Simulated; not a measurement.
A distorted cell of Al₂HgS₄ (space group I-4):

```
Al2HgS4
1.0
   -2.84457     2.84457     5.21833
    2.84457    -2.84457     5.21833
    2.84457     2.84457    -5.21833
Al Hg S
2 1 4
Direct
  0.25000   0.75000   0.50000
  0.50000   0.50000   0.00000
  0.00000   0.00000   0.00000
  0.15607   0.60789   0.02742
  0.39211   0.41953   0.54818
  0.58047   0.12865   0.97258
  0.87135   0.84393   0.45182
```

The numbers are results of r2SCAN (plane waves to 500 eV, PAW, scalar-relativistic), not measurements. k mesh 8×8×8 (Γ-centred), Fermi-Dirac smearing 0.05 eV. E stands for the smeared free energy. Stress and pressure are positive under compression. Al2HgS4 was relaxed with its symmetry unable to fall. Spin-orbit coupling is left out, though Hg is heavy.

**Question.** Give the stress tensor in GPa and the pressure.

**Answer.** 
```
  -2.25     0.00     0.00
   0.00    -2.25     0.00
   0.00     0.00    -2.41
```
The pressure, a third of the trace, is -2.30 GPa.

**Question.** It is the relaxed cell scaled evenly to V/V₀ = 1.060, atoms relaxed where free. What is its energy relative to the relaxed cell?

**Answer.** 10.2 meV/atom.

(Under strain, the slope of the energy per volume gives the stress and its curvature an elastic modulus.)
